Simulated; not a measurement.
With plane-wave PAW r²SCAN, MoPd in the CsCl type structure (Pm-3m) relaxes to a = 3.140 Å. Against the elements it lies at 0.54 eV/atom, with no fitted shifts.

Electronic character: metallic (no gap). Gap from r²SCAN with spin–orbit coupling: none (metallic).

An equation-of-state fit gives a bulk modulus of 229 GPa. The relaxed-ion elastic constants in GPa are C11 = 66.6, C12 = 311, C44 = 95.8. Bader charges are Pd -0.72, Mo +0.72 e.

The start of the workflow was typed in or built on a structure type; neither database checked (COD, Materials Project) lists it. Its standing as an ambient phase is unchecked. The r²SCAN relaxation kept the symmetry of its start. At this level the phase is mechanically unstable. The run is not spin-polarised. Its formation energy is positive at this level, so it is also unstable against the elements. With C11 below C12 it is not even metastable. As this level gives no gap, shear constants depend on the k-mesh and smearing (Fermi–Dirac, 0.1 eV here). The references are fcc Pd and bcc Mo, computed at this level. Spin–orbit coupling is left out wherever it is not named.

Potentials: the earlier of the program's two PAW sets. The files were generated under PBE; for other functionals the program regenerates the frozen cores, and for LDA and PBEsol the local potential too.
